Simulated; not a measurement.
Rb2InAgCl6 in space group Fm-3m (No. 225; Rb on 8c, In on 4a, Ag on 4b, Cl on 24e) at seven volumes, DFT-PBE with PAW potentials, atoms relaxed in a fixed cubic cell at each. One row is withheld.

```csv
V (Å³/atom),P (GPa),gap on the k-mesh (eV)
26.774,3.18,0.88
27.657,1.90,0.91
28.540,0.85,0.94
29.422,-0.01,0.98
30.305,?,?
31.188,-1.27,1.08
32.070,-1.72,1.14
```

Q: Fit the shown pressures and predict the withheld one.

A: P = (3/2)B₀(x^(7/2) − x^(5/2))[1 + (3/4)(B′ − 4)(x − 1)] with x = (V₀/V)^(2/3). Least squares on the six rows gives V₀ = 29.415 Å³/atom, B₀ = 25.7 GPa, B′ = 5.86. At V = 30.305, x = 0.9803 and P = -0.70 GPa. The run itself gave -0.71 GPa.

Q: Do the same for the gap.

A: A parabola in y = ln(V/V₀) gives E_g = 0.98 + (1.5)y + (4)y² eV; at y = 0.0298 that is 1.03 eV. The run gave 1.03 eV.

The first step of the workflow began from a Materials Project structure, measured or hypothetical; the Crystallography Open Database copy checked does not list it. Whether it is the stable phase at ambient conditions was not checked. Symmetry was held in the PBE relaxation; whether a distortion lowers the energy is not shown. The run is not spin-polarised. Scalar-relativistic: spin–orbit coupling is off unless named, which matters more the heavier the elements.

Potentials: the later of the program's two PAW sets.
